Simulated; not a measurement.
## Relaxation: CoP

Run with:

```bash
dft run input.yaml --threads 2 --pin off --max-ram 4096MiB --backend cpu --events-out ev --progress --plain --runs-dir out
```

input.yaml:

```yaml
crystal:
  lattice:
    - [0.0, 2.42439455, 2.42439455]
    - [2.42439455, 0.0, 2.42439455]
    - [2.42439455, 2.42439455, 0.0]
  atoms:
    - { symbol: Co, position: [0.0, 0.0, 0.0], spin: 4.0 }
    - { symbol: P, position: [0.5, 0.5, 0.5] }
  symmetry: { detect: false, time_reversal: true }
kpoints:
  mp_grid: { grid: [8, 8, 8], shift: [0, 0, 0] }
magnetization:
  spin_polarized: true
scf:
  occupations: { method: fermi_dirac, width: 0.0109 }
  lower_state_search: "off"
hamiltonian:
  pseudopotentials: { kind: paw }
  xc: pbe
  hubbard:
    projectors: all-electron-ortho-atomic
    sites: [{ species: Co, l: d, u_eff: 6.7 }]
basis:
  ecutwfc: 420
  fft_grid_basis: typed
relax:
  max_steps: 40
  cell: { p_target: 0.0 }
output:
  forces: true
  stress: true
  eigenvalues: true
  bader: true
  populations: true
  elf: true
  write_potential: true
  volumetric_format: npy
  dos:
    e_range: [-12, 8]
    de: 0.05
    projected: { site_lists: { Co: [Co], P: [P] } }
checkpoint:
  read: saved_state
```

Origin of the cell: a known structure type with other elements, at an estimated volume, so it need not be a known compound.

The saved state is a converged single point of the same cell, with its larger moments on Co1 up.

The program first moved the atoms by about 0.01 Å at random, to leave a saddle point that the symmetry would hold.

Excerpt of the output:

```
SCF iter   1: F=—  HF=-5878.049941 eV  Δρ=2.71e-2  dr2=1.15e-2  dr2_m=6.14e-2  M=1.700 μB ∫|m|=2.105 μB
SCF iter   2: F=—  HF=-5878.404605 eV  Δρ=9.43e-3  dr2=6.36e-3  dr2_m=5.28e-4  M=1.700 μB ∫|m|=2.101 μB  defer=1
SCF iter   3: F=—  HF=-5878.485902 eV  Δρ=3.88e-3  dr2=4.73e-3  dr2_m=1.08e-4  M=1.701 μB ∫|m|=2.102 μB  defer=2
SCF iter   4: F=—  HF=-5878.491287 eV  Δρ=1.23e-3  dr2=3.57e-4  dr2_m=7.06e-5  M=1.701 μB ∫|m|=2.107 μB  defer=3
SCF iter   5: F=—  HF=-5878.491677 eV  Δρ=5.25e-4  dr2=3.94e-5  dr2_m=2.66e-5  M=1.702 μB ∫|m|=2.111 μB  defer=4
SCF iter   6: F=—  HF=-5878.491960 eV  Δρ=4.72e-4  dr2=4.72e-5  dr2_m=1.47e-5  M=1.702 μB ∫|m|=2.114 μB  defer=4
[… 6 lines left out …]
SCF iter  13: F=—  HF=-5878.492722 eV  Δρ=7.73e-5  dr2=3.98e-7  dr2_m=6.37e-7  M=1.703 μB ∫|m|=2.131 μB  defer=14
SCF iter  14: F=—  HF=-5878.492726 eV  Δρ=5.73e-5  dr2=2.69e-7  dr2_m=2.70e-7  M=1.702 μB ∫|m|=2.131 μB  defer=14
SCF iter  15: F=—  HF=-5878.492729 eV  Δρ=2.55e-5  dr2=2.75e-7  dr2_m=6.41e-8  M=1.702 μB ∫|m|=2.131 μB  defer=14
SCF iter  16: F=-5878.492730 eV  HF=-5878.492730 eV  Δρ=2.97e-6  dr2=4.91e-10  dr2_m=1.80e-9  M=1.702 μB ∫|m|=2.131 μB
SCF iter  17: F=-5878.492730 eV  HF=-5878.492730 eV  Δρ=1.01e-6  dr2=2.19e-10  dr2_m=8.50e-11  M=1.702 μB ∫|m|=2.131 μB
SCF iter  18: F=-5878.492730 eV  HF=-5878.492730 eV  Δρ=5.41e-7  dr2=2.11e-11  dr2_m=2.32e-11  M=1.702 μB ∫|m|=2.131 μB
relax step   1: F+E_penalty+E_count = -5878.491676 eV  Δ(F+E_penalty+E_count) = +0.000e0 eV  max|allowed force component| = 1.045e-1 eV/Å  Δτ_max = 0.0000 Å  P = +7.721 GPa  Ω = 28.500 Å³  (6 […]
relax step   2: F+E_penalty+E_count = -5878.533661 eV  Δ(F+E_penalty+E_count) = -4.198e-2 eV  max|allowed force component| = 7.198e-2 eV/Å  Δτ_max = 0.0022 Å  P = +3.347 GPa  Ω = 29.618 Å³  e […]
relax step   3: F+E_penalty+E_count = -5878.548786 eV  Δ(F+E_penalty+E_count) = -1.513e-2 eV  max|allowed force component| = 2.939e-2 eV/Å  Δτ_max = 0.0041 Å  P = +0.441 GPa  Ω = 30.562 Å³  e […]
relax step   4: F+E_penalty+E_count = -5878.552782 eV  Δ(F+E_penalty+E_count) = -3.996e-3 eV  max|allowed force component| = 1.883e-2 eV/Å  Δτ_max = 0.0013 Å  P = +0.079 GPa  Ω = 30.802 Å³  e […]
relax step   5: F+E_penalty+E_count = -5878.553079 eV  Δ(F+E_penalty+E_count) = -2.976e-4 eV  max|allowed force component| = 4.944e-4 eV/Å  Δτ_max = 0.0025 Å  P = -0.062 GPa  Ω = 30.894 Å³  e […]
relax step   6: F+E_penalty+E_count = -5878.553133 eV  Δ(F+E_penalty+E_count) = -5.382e-5 eV  max|allowed force component| = 2.283e-4 eV/Å  Δτ_max = 0.0001 Å  P = +0.008 GPa  Ω = 30.860 Å³  e […]
relax step   7: F+E_penalty+E_count = -5878.555603 eV  Δ(F+E_penalty+E_count) = -2.469e-3 eV  max|allowed force component| = 2.351e-4 eV/Å  Δτ_max = 0.0000 Å  P = +0.164 GPa  Ω = 30.860 Å³  stress off target by 3.38e-1 GPa […]
relax step   8: F+E_penalty+E_count = -5878.555631 eV  Δ(F+E_penalty+E_count) = -2.814e-5 eV  max|allowed force component| = 2.837e-4 eV/Å  Δτ_max = 0.0000 Å  P = -0.015 GPa  Ω = 30.935 Å³  e […]
relax step   9: F+E_penalty+E_count = -5878.555678 eV  Δ(F+E_penalty+E_count) = -4.756e-5 eV  max|allowed force component| = 2.830e-4 eV/Å  Δτ_max = 0.0000 Å  P = -0.016 GPa  Ω = 30.935 Å³  stress off target by 2.17e-2 GPa […]
WARN: the relaxation ended near the 48 symmetry operations of its rattled start. A stable structure does so, and so can a saddle point along a move or strain that wasn't checked. `relax.rando […]
SCF 10 converged in 6 iterations: F = -5878.555678 eV  dr2 = 3.28e-12
basis re-selected at this cell: Δ(F+E_penalty+E_count) = -4.756e-5 eV, ΔP = -0.002 GPa vs the last step (what re-selecting the basis moved, of the pressure what is left beyond the Pulay corre […]
SCF converged after 6 iterations
Magnetization: 1.7907 μB (11.8953 up, 10.1047 down)
Absolute magnetization: 2.2459 μB (∫|ρ↑−ρ↓|, with the PAW one-centre terms)
Spin contamination: 0.2098 ħ² per cell (⟨S²⟩ above its minimum at these occupations)
Per-site moments (μB) at R_I (Å): [(1.940306, 1.011725), (-0.152184, 1.011725)]
Free energy (F): -5878.555678 eV
Harris-Foulkes:  -5878.555678 eV  (|F-HF|=3.64e-12)
Internal energy: -5878.555501 eV  (E = F + TS)
E sigma→0 (E₀):  -5878.555590 eV
Entropy (-TS):   -0.000177 eV (-0.089 meV/atom)
Fermi energy:    10.596562 eV
--- Per-component energies (eV) ---
  E_band       = -363.084355
  E_kinetic    = 517.749953
  E_local      = -3896.433691  (includes V_loc(G=0)·N_el)
  E_nonlocal   = 500.582027
  E_hartree    = 1652.980862
  E_xc         = -217.017636
  E_vxc        = -261.293114  (∫ρ·V_xc dr)
  E_hubbard    = 1.696062  (on-site DFT+U / exact-exchange correction)
  E_vhub       = -22.270184  (the Hubbard potential's part of the band-sum identity)
  E_paw        = -2091.499913  (= ΣΔE_a)
  E_vpaw       = -507.381056  (= ΣTr[D̂ρ^β])
  E_aug_tail   = 0.000085  (compensation charges beyond the density's cutoff)
  E_ewald      = -2346.613251
  E_smearing   = -0.000177  (= −TS)
  Σ components = -5878.555678   (vs F -5878.555678, Δ=0.00e0)
--- Forces (eV/Å), atoms counted from 1 ---
  atom   1  Co    -0.000003    -0.000056     0.000283
  atom   2  P      0.000003     0.000056    -0.000283
  max |Σ_I F_I| component: 4.62e-7 eV/Å
--- Stress (GPa, compression-positive) ---
       -0.021535       0.000206       0.000017
        0.000205      -0.021313      -0.000074
        0.000017      -0.000068      -0.006354
  P = ⅓ Tr σ = -0.0164 GPa (-0.164 kbar)
Occupation matrices written to <dir>
--- Relaxed structure (7 steps of the walk, 7 accepted, 2 SCFs on fresh bases) ---
  F+E_penalty+E_count = -5878.555678 eV   max|allowed force component| = 2.830e-4 eV/Å   (the final SCF, on the basis selected at the relaxed cell)
  cell:  # Å, volume = 30.9352 Å³
    - [-1.245e-5, 2.452682, 2.571237]
    - [2.452679, -6.387e-6, 2.571230]
    - [2.452669, 2.452666, 3.857e-6]
  atoms:
    - { symbol: Co, position: [-0.000173, 0.000581, -9.961e-6] }
    - { symbol: P, position: [0.499875, 0.500634, 0.499937] }
--- Löwdin populations: 2 sites ---
  site symbol       q [e]    m [muB]
     0     Co     16.2949     2.0320
     1      P      5.5538    -0.2471
  spilling = 0.006875 (of n_electrons = 22.000000)
--- Bader charges: 2 sites ---
  site symbol  charge [e]  shift [e]    m [muB]
     0     Co      0.4841     0.0067     2.0004
     1      P     -0.4841     0.0067    -0.2097
  estimated error of the sums over rays = 4.0e-4 e
```

Before:

Space group Fm-3m (No. 225); the run's cell has a = 3.429 Å, b = 3.429 Å, c = 3.429 Å, α = 60.00°, β = 60.00°, γ = 60.00°. Shortest distances: Co–P 2.42 Å, Co–Co 3.43 Å, P–P 3.43 Å.

After:

Space group I4/mmm (No. 139); the run's cell has a = 3.553 Å, b = 3.553 Å, c = 3.469 Å, α = 60.79°, β = 60.79°, γ = 58.43°. Shortest distances: Co–P 2.45 Å, Co–Co 3.47 Å, P–P 3.47 Å.

```
Free energy lowered by                                  : 32.0 meV/atom
Volume change                                           : 8.55 %
Final pressure                                          : -0.02 GPa
Relaxation steps listed                                 : 9
Site moments at the end (small spheres, which read low) : Co1 +1.9 μB
Total moment                                            : 1.79 μB
```


It ran for 6 min on 2 threads of Arm Neoverse N1, with other jobs on the host, peak memory 0.6 GiB, from a saved density.
